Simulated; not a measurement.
# PaTe₂ (fluorite structure)

Computed with an electronic-structure code (plane waves, PAW, 420 eV cutoff): PBE, scalar-relativistic, collinear spin, Γ-centred 8×8×8 mesh, 0.05 eV Gaussian smearing. The datasets are the program's generated set soft_2.

```cif
data_structure
_symmetry_space_group_name_H-M 'P 1'
_symmetry_Int_Tables_number 1
_cell_length_a 5.2414
_cell_length_b 5.2414
_cell_length_c 5.2414
_cell_angle_alpha 60.000
_cell_angle_beta 60.000
_cell_angle_gamma 60.000
_cell_volume 101.82
loop_
_atom_site_label
_atom_site_type_symbol
_atom_site_fract_x
_atom_site_fract_y
_atom_site_fract_z
_atom_site_occupancy
Pa1 Pa 0.00000 0.00000 0.00000 1
Te1 Te 0.25000 0.25000 0.25000 1
Te2 Te 0.75000 0.75000 0.75000 1
```

The start was a prototype's sites filled with these elements, not a measured cell.

Magnetic state: ferromagnetic, site spin moments Pa 0.97 μB.

The geometry was relaxed with PBE and stays fixed; the gap of the first row includes a band path, the others are on their meshes. A negative pressure means that the level wants a smaller cell.

```csv
level,k-mesh,gap (eV),P (GPa),largest spin moment (μB),f electrons (Löwdin)
PBE,8×8×8,metal,0.0,0.97,1.94
```

Task: And under PBEsol (8×8×8): gap, the largest spin moment, pressure?

Result: Gap zero (metallic), pressure -3.1 GPa, largest spin moment 0.93 μB.

**Reading the ladder.**

To first order a pressure P at this geometry moves the equilibrium volume by ΔV/V ≈ P/B0, with B0 = 53 GPa from PBE's equation of state: PBEsol −3.14/52.6 = −6.0 %, about 31.9 Å³/atom (from 33.94). These are estimates, not relaxations.

No row holds spin–orbit coupling, which matters for elements this heavy.

Semilocal functionals without a Hubbard U often give a metal, as here, for f-electron compounds that are insulators. The run wasn't fully tested for a lower electronic state. No antiparallel order was tried.

Pressures are a third of the stress tensor's trace.

Time and hardware: 9 of the runs behind this (inputs of 3 atoms) needed 48 s to 3.6 min of wall time each (median 3.4 min), on 2 threads of Arm Neoverse N1. Of these: PBEsol single point, 48 s; PBE single point (7 runs), 2.2 to 3.6 min each. Launch command: `dft run input.yaml --threads 2 --pin off --max-ram 3072MiB --backend cpu --events-out ev --progress --plain --runs-dir out`. The times give a sense of scale, and aren't a controlled comparison. The hosts were shared, so the times are rough. The program was a development build.
